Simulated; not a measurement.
Starting cell, SrSnO3 (cubic perovskite):

```xyz
5
Lattice="4.0600 0.0000 0.0000 0.0000 4.0600 0.0000 0.0000 0.0000 4.0600" Properties=species:S:1:pos:R:3 pbc="T T T"
Sr     2.0300     2.0300     2.0300
Sn     0.0000     0.0000     0.0000
O      2.0300     0.0000     0.0000
O      0.0000     2.0300     0.0000
O      0.0000     0.0000     2.0300
```

In each cell atom 3 (O, nearest neighbour Sn at 2.030 Å; its periodic images, 4.1 Å or more away, move with it) moves by s·(0.707, 0.707, 0.000) (along Cartesian [110]), the rest being held.

These are r2SCAN (plane waves to 500 eV, PAW, scalar-relativistic) values and carry that method's errors. k mesh 7×7×7 (Γ-centred), Fermi-Dirac smearing 0.05 eV. Stress and pressure are positive under compression. F∥ is the force on the atom along that direction. F⊥ is the part of the force across the line. SrSnO3 was relaxed with its symmetry unable to fall. This is one of several known forms of SrSnO3; the measured ambient cells at hand have space group No. 62.

```csv
s (Å),P (GPa),F∥ (eV/Å),|F⊥| (eV/Å)
-0.410,9.8,6.776,6.768
-0.328,[?],5.202,4.880
-0.246,[?],3.757,3.343
-0.164,[?],2.430,[?]
-0.082,0.4,1.191,0.992
0.000,0.0,0.000,0.000
0.082,0.4,-1.191,0.992
0.164,[?],-2.430,[?]
0.246,[?],-3.757,3.343
0.328,[?],-5.202,4.880
0.410,9.8,-6.776,6.768
```

Problem. Some entries are withheld; supply them.

Solution. 
- -0.328, P (GPa): 6.3
- -0.246, P (GPa): 3.6
- -0.164, P (GPa): 1.6
- -0.164, |F⊥| (eV/Å): 2.076
- 0.164, P (GPa): 1.6
- 0.164, |F⊥| (eV/Å): 2.076
- 0.246, P (GPa): 3.6
- 0.328, P (GPa): 6.3

(For displaced atoms, the force is minus the slope of the energy, and its curvature is a force constant, which sets phonon frequencies.)
